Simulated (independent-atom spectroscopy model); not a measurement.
X-ray reflectivity of Hf / Ga₂O₃ / SnO₂ / GaN

Model calculation of the specular X-ray reflectivity by Parratt recursion with Névot-Croce roughness and Henke factors; no beam divergence or background; θ is the grazing angle of incidence, not 2θ. Photon energy 8047.8 eV; layers from the top.

| layer | density (g/cm³) | thickness (nm) | roughness of its top (nm) |
| --- | --- | --- | --- |
| Hf | 11.93 | 6.23 | 0.5 |
| Ga₂O₃ | 5.53 | 9.54 | 0.68 |
| SnO₂ | 6.45 | 20 | 0.36 |
| GaN | 6.15 | substrate | 0.88 |

(θ (°), log₁₀ R): (0.080, -0.01), (0.110, -0.02), (0.140, -0.02), (0.170, -0.03), (0.200, -0.04), (0.230, -0.05), (0.260, -0.06), (0.290, -0.07), (0.320, -0.10), (0.350, -0.24), (0.380, -0.38), (0.410, -0.42), (0.440, -0.51), (0.470, -0.60), (0.500, -0.76), (0.530, -0.94), (0.560, -1.08), (0.590, -1.24), (0.620, -1.42), (0.650, -1.54), (0.680, -1.68), (0.710, -1.90), (0.740, -2.18), (0.770, -2.44), (0.800, -2.72), (0.830, -2.94), (0.860, -2.83), (0.890, -2.70), (0.920, -2.68), (0.950, -2.69), (0.980, -2.69), (1.010, -2.73), (1.040, -2.79), (1.070, -2.81), (1.100, -2.79), (1.130, -2.80), (1.160, -2.84), (1.190, -2.90), (1.220, -2.98), (1.250, -3.09), (1.280, -3.27), (1.310, -3.46), (1.340, -3.61), (1.370, -3.71), (1.400, -3.80), (1.430, -3.85), (1.460, -3.88), (1.490, -3.95), (1.520, -4.08), (1.550, -4.19)

The reflectivity stays below one half from 0.38° on. Away from its ends the grid shows 1 minimum deeper than 0.02 in log₁₀ R, and log₁₀ R is -4.2 at 1.55°.
